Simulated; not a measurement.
Input:

MoP:
```cif
data_MoP
_chemical_formula_sum 'Mo1 P1'
_space_group_name_H-M_alt 'P 1'
_space_group_IT_number 1
_cell_length_a 2.97430
_cell_length_b 2.97430
_cell_length_c 2.97430
_cell_angle_alpha 90.000
_cell_angle_beta 90.000
_cell_angle_gamma 90.000
loop_
_space_group_symop_operation_xyz
  'x, y, z'
loop_
_atom_site_label
_atom_site_type_symbol
_atom_site_fract_x
_atom_site_fract_y
_atom_site_fract_z
_atom_site_occupancy
Mo1 Mo 0.00000 0.00000 0.00000 1
P1 P 0.50000 0.50000 0.50000 1
```

This is the PBEsol-relaxed structure.

Question: All from PBEsol in a plane-wave PAW code, unless another level is named. Give the electronic character.

Answer: metallic (no gap).

Question: Next, the formation energy from the elements (no fitted shifts)?

Answer: -0.48 eV/atom.

Question: And the density of states at the Fermi level?

Answer: 0.59 states/eV per atom (mean over ±0.08 eV).

Question: Give the gap with spin–orbit coupling.

Answer: none (metallic).

Space group Pm-3m (CsCl type). A made-up cell: these elements were put on the sites of a structure type; neither database checked (COD, Materials Project) lists it. COD files the formula under space group No. 187, so this cell is another polymorph or a model. Its standing as an ambient phase is unchecked. The cell was relaxed with PBEsol under the symmetry of its start; of distortions, only those at the zone centre were tested. The run is not spin-polarised. The references are the lowest solids computed at this level, not always the standard phases. Spin–orbit coupling is left out wherever it is not named.

Potentials: the earlier of the program's two PAW sets. The files were generated under PBE; for other functionals the program regenerates the frozen cores, and for LDA and PBEsol the local potential too.
